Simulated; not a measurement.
**How far is this GaNiC6N6 from the hull?**

Theory: DFT PBE, scalar-relativistic, plane waves, PAW. All cells share a 420 eV cutoff and Γ-centred k meshes spaced at most about 0.3 Å⁻¹ (about 0.25 or finer for metals, 2π included). Spin is collinear in cells that carry moments; the others ran without spin or lost their moments.

Energies over the elements count from the elements' standard structures at the same level (N₂ as a molecule), with no fitted energy shifts.

Temperature and zero-point effects are left out. In such compounds of Ni a zero gap at this level may well be an artefact, since no Hubbard U is applied. The reference form of C is held partly by dispersion forces, which this level lacks. The magnetic state reached may not be the lowest.

The competitors are the elements and 14 reference phases of this chemical system (from databases or known types, among them C2N3, C3N4, CN, Ga3Ni2, Ga3Ni5, Ga5Ni, Ga9Ni13, GaN), relaxed at the same level; some compounds that the Crystallography Open Database lists (Ga4Ni3) aren't among them, so the margin is a lower bound.

The candidate was reached from: cyanide-bridged rock-salt net of two metals, 0 guest cations a cell.

Space group Fm-3m (No. 225). a = 10.307 Å, b = 10.307 Å, c = 10.307 Å, α = 90.00°, β = 90.00°, γ = 90.00°
| atom | site | symmetry | x | y | z |
| --- | --- | --- | --- | --- | --- |
| Ga | 4b | m-3m | 0.5000 | 0.0000 | 0.0000 |
| Ni | 4a | m-3m | 0.0000 | 0.0000 | 0.0000 |
| C | 24e | 4m.m | 0.1895 | 0.0000 | 0.0000 |
| N | 24e | 4m.m | 0.3023 | 0.0000 | 0.0000 |

Question: Into what would it decompose?

Answer: Its formation energy is 0.429 eV/atom. The lowest competing mixture at this composition is this:

```
 phase       space group             source  share of atoms  ΔE_f (eV/atom)
     C                 -            element          0.4286         -0.0002
N₂ gas                 -            element          0.3810           0.000
   GaN  P6_3mc (No. 186)  Materials Project          0.0952          -0.443
 GaNi3   Pm-3m (No. 221)  Materials Project          0.0952          -0.284
```

The lowest database cell of C (-0.0002) lies slightly below the reference, hence the non-zero entry.

The mixture lies at -0.069 eV/atom, and the candidate lies at least 0.50 eV/atom above it. The candidate matches no cell in the subsets of the Crystallography Open Database and the Materials Project at hand. Such a cell could exist only far from equilibrium. It carries parallel moments up to 0.6 μB.
